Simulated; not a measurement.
A starting guess for CrGe:

```yaml
crystal:
  lattice:
    - [-1.63456, 1.63456, 5.53382]
    - [1.63456, -1.63456, 5.53382]
    - [1.63456, 1.63456, -5.53382]
  atoms:
    - { symbol: Cr, position: [0.50000, 0.50000, 0.00000] }
    - { symbol: Cr, position: [0.25000, 0.75000, 0.50000] }
    - { symbol: Ge, position: [0.91600, 0.91600, 0.00000] }
    - { symbol: Ge, position: [0.66600, 0.16600, 0.50000] }
```

Spin-polarised; directions of the starting spins, atom by atom: ↑ ↑ 0 0.

Q: What pressure and largest force component does PBE in a plane-wave PAW code find here?

A: -5.3 GPa and 0.38 eV/Å.

Q: Cell and atoms are relaxed under the start's symmetry. What changes?

A: The volume shrinks by 4.5 % and the energy changes by -27 meV/atom; space group I4_1md. Structure at the end of this first relaxation, on a coarse k-mesh:
```yaml
crystal:
  lattice:
    - [-1.64142, 1.64142, 5.24220]
    - [1.64142, -1.64142, 5.24220]
    - [1.64142, 1.64142, -5.24220]
  atoms:
    - { symbol: Cr, position: [0.49495, 0.49495, 0.00000] }
    - { symbol: Cr, position: [0.24495, 0.74495, 0.50000] }
    - { symbol: Ge, position: [0.92105, 0.92105, 0.00000] }
    - { symbol: Ge, position: [0.67105, 0.17105, 0.50000] }
```

A made-up cell: these elements were put on the sites of a structure type; neither database checked (COD, Materials Project) lists it. Its standing as an ambient phase is unchecked. The PBE relaxation kept the symmetry of its start; whether a distortion lowers the energy is not shown. The workflow began spin-polarised and lost its moments.

Potentials: the later of the program's two PAW sets.
